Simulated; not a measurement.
TaRu (L1₀ or tetragonal B2, P4/mmm) is relaxed with the unnamed program at the PBEsol level (PAW). What lattice parameters of the conventional cell result?

a = 3.021 Å, c = 3.392 Å.

The workflow started from a Materials Project entry (that database holds measured and hypothetical structures alike); the Crystallography Open Database files this formula in space group No. 123, but the cells were not matched. Its standing as an ambient phase is unchecked. Symmetry was held in the PBEsol relaxation; of distortions, only those at the zone centre were tested. The run is not spin-polarised. Axis ratios of metals converge slowly with the k-mesh, so a and c are less sure than the volume. Scalar-relativistic: spin–orbit coupling is off unless named, which matters more the heavier the elements.

Potentials: the later of the program's two PAW sets.
